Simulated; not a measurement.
## CdBr3 and its competing phases

These are results of DFT PBE, scalar-relativistic, plane waves, PAW, not measurements. All cells share a 420 eV cutoff and Γ-centred k meshes spaced at most about 0.3 Å⁻¹ (about 0.25 or finer for metals, 2π included). No spin polarisation.

Energies over the elements count from the elements' standard structures at the same level, with no fitted energy shifts. The references include crystalline Br.

Temperature and zero-point effects are left out. Weakly bound directions are ill-defined at this level, which has no dispersion term (CdBr3 P-6m2, CdBr2 R-3m). In CdBr3 P-6m2 an odd number of electrons in the primitive cell allows no gap without spin; a larger cell or a magnetic state could open one. The reference form of Br is held partly by dispersion forces, which this level lacks.

The competitors are the elements and 1 reference phase of this chemical system (from databases or known types: CdBr2), relaxed at the same level; other known phases may be missing.

The candidate was reached from: random cell.

```
Cd Br
1.0
     6.97435    0.00000    0.00000
    -3.48718    6.03997    0.00000
     0.00000    0.00000    3.84685
Cd Br
1 3
Direct
  0.00000 0.00000 0.00000
  0.16901 0.83099 0.50000
  0.16901 0.33802 0.50000
  0.66198 0.83099 0.50000
```

Question: Where does it stand against these competitors?

Answer: Not stable. Its formation energy is -0.404 eV/atom. The lowest competing mixture at this composition is this:

| phase | space group | source | share of atoms | ΔE_f (eV/atom) |
| --- | --- | --- | --- | --- |
| Br | - | element | 0.2500 | 0.000 |
| CdBr2 | R-3m (No. 166) | Materials Project | 0.7500 | -0.887 |

The mixture lies at -0.665 eV/atom, and the candidate lies 0.26 eV/atom above it. The candidate matches no cell in the subsets of the Crystallography Open Database and the Materials Project at hand. The margin is far too high for a likely synthesis.
